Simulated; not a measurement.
As₂Pt in space group Pa-3 (No. 205; Pt on 4a, As on 8c) under volume change, r²SCAN (plane waves, PAW), shape and atoms relaxed at each volume.

| V (Å³/atom) | E − E(relaxed) (meV/atom) | P (GPa) |
|---|---|---|
| 16.457 | 84.3 | 18.23 |
| 17.000 | ___ | ___ |
| 17.542 | 8.2 | 5.01 |
| 18.085 | 0.0 | 0.00 |
| 18.627 | 7.3 | -4.18 |
| 19.170 | ___ | ___ |
| 19.712 | 58.6 | -10.54 |

Task: What belongs in the gaps?

Result: 
- 17.000, E − E(relaxed) (meV/atom): 35.1
- 17.000, P (GPa): 11.03
- 19.170, E − E(relaxed) (meV/atom): 27.6
- 19.170, P (GPa): -7.66

Task: What does a third-order Birch–Murnaghan fit give for V₀, B₀ and B′?

Result: V₀ = 18.08 Å³/atom, B₀ = 152 GPa, B′ = 5.1.

The r²SCAN relaxation kept the symmetry of its start. No spin polarisation was allowed. Spin–orbit coupling is left out wherever it is not named.

Potentials: the later of the program's two PAW sets.
